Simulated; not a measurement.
# Relaxing thorium (beta-Sn type)

The calculation used DFT, PBEsol, plane waves (420 eV) with PAW, scalar-relativistic. The PAW files were generated under PBE, with cores re-solved for the functional.

k-point mesh 10×10×7, Fermi-Dirac smearing 0.1 eV, no spin polarisation. The volume is held at 107.0 % of the element's usual volume; shape and atoms relax.

Starting structure:

```yaml
crystal:
  lattice:
    - [-3.1813361916, 3.1813361916, 1.7370095606]
    - [3.1813361916, -3.1813361916, 1.7370095606]
    - [3.1813361916, 3.1813361916, -1.7370095606]
  atoms:
    - { symbol: Th, position: [0.0, 0.0, 0.0] }
    - { symbol: Th, position: [0.75, 0.25, 0.5] }
hamiltonian:
  xc: pbesol
  pseudopotentials:
    kind: paw
    paw:
      Th: "pseudopotentials/Th.paw"
basis:
  ecutwfc: 420
  fft_grid_basis: typed
kpoints:
  mp_grid: { grid: [10, 10, 7], shift: [0, 0, 0] }
magnetization:
  spin_polarized: false
scf:
  occupations: { method: fermi_dirac, width: 0.1 }
relax:
  max_steps: 60
  f_tol: 0.01
  cell: { fix: [volume] }
```

Problem. What cell and pressure does it end with?

Solution. C2/c (spin ignored) with a = 3.630 Å, b = 12.151 Å, c = 3.653 Å, β = 119.22°, at -6.7 GPa.

The cell has left the beta-Sn structure type; it ends in C2/c.

Problem. How much energy does the relaxation gain?

Solution. 415.8 meV per atom.

The k-point mesh keeps fewer symmetry operations than the starting structure has, so the cell can leave it.

Cost: the PBEsol relaxation behind this (2 atoms in its input) took 1.9 min (wall time) on 4 threads (processor not recorded). The program was a development build.
